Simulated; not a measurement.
AgHg₃SbO₆: levels and charges under dearer methods

A database entry relaxed whole under r2SCAN at zero pressure (R-3c, No. 167):

```
Ag Hg Sb O
1.0
     4.82655    2.78661    4.20372
    -4.82655    2.78661    4.20372
     0.00000   -5.57322    4.20372
Ag Hg Sb O
2 6 2 12
Direct
  0.25000 0.25000 0.25000
  0.75000 0.75000 0.75000
  0.59251 0.90749 0.25000
  0.25000 0.59251 0.90749
  0.90749 0.25000 0.59251
  0.40749 0.09251 0.75000
  0.75000 0.40749 0.09251
  0.09251 0.75000 0.40749
  0.00000 0.00000 0.00000
  0.50000 0.50000 0.50000
  0.28685 0.99217 0.00252
  0.00252 0.28685 0.99217
  0.99217 0.00252 0.28685
  0.49748 0.50783 0.21315
  0.50783 0.21315 0.49748
  0.21315 0.49748 0.50783
  0.71315 0.00783 0.99748
  0.99748 0.71315 0.00783
  0.00783 0.99748 0.71315
  0.50252 0.49217 0.78685
  0.49217 0.78685 0.50252
  0.78685 0.50252 0.49217
```

Its volume is 15.42 Å³ an atom, +0.6 % against the entry's 15.32, a measured cell (2005, 293 K).

Single points on this cell with plane-wave PAW DFT (r2SCAN 500 eV, hybrids 420 eV; fermi-dirac occupations of width 0.020 eV; no moments): r2SCAN on a 4×4×4 Γ-centred mesh; r2SCAN with spin-orbit coupling on a 2×2×2 Γ-centred mesh; HSE06 on a 2×2×2 Γ-centred mesh; PBE0 on a 2×2×2 Γ-centred mesh.

What does each level give for gap and charges?

The runs give:

```json
{"level": "r2SCAN", "gap (eV), or kind": "1.18", "pressure (GPa)": "0.0", "Bader charge of Ag (e)": "+0.66", "Bader charge of Hg (e)": "+1.01", "Bader charge of Sb (e)": "+2.99", "Bader charge of O (e)": "-1.11"}
{"level": "r2SCAN with spin-orbit coupling", "gap (eV), or kind": "1.18", "pressure (GPa)": "-0.3", "Bader charge of Ag (e)": "+0.66", "Bader charge of Hg (e)": "+1.00", "Bader charge of Sb (e)": "+2.99", "Bader charge of O (e)": "-1.11"}
{"level": "HSE06", "gap (eV), or kind": "2.13", "pressure (GPa)": "-0.2", "Bader charge of Ag (e)": "+0.67", "Bader charge of Hg (e)": "+1.05", "Bader charge of Sb (e)": "+3.00", "Bader charge of O (e)": "-1.14"}
{"level": "PBE0", "gap (eV), or kind": "2.84", "pressure (GPa)": "-0.3", "Bader charge of Ag (e)": "+0.67", "Bader charge of Hg (e)": "+1.05", "Bader charge of Sb (e)": "+3.01", "Bader charge of O (e)": "-1.14"}
```

Under r2SCAN the gap is 1.18 eV, over mesh and band path. HSE06 moves it by +0.95 eV and PBE0 by +1.66 eV; PBE0 keeps its exact exchange at long range, which widens the gap over HSE06's by 0.71 eV on their common mesh. Spin-orbit coupling moves the r2SCAN gap by +0.00 eV.

Caveats: the relaxation kept the start's symmetry; HSE06 is read on its mesh and at the zone's corners, PBE0 on its mesh alone; hybrid pressures are good to a few tenths of a GPa; pressure is positive in compression.

Cost: 5 timed runs behind this (inputs of 22 atoms) took 27 s to 4.3 min of wall time each (median 45 s), on 6 threads of AMD EPYC 9R45 (Zen 5). Launch command: `dft run input.yaml --threads 6 --pin off --max-ram 14336MiB --backend cpu --events-out ev --progress --plain --runs-dir out`. The hosts were shared, so the times are rough. The program was a development build.
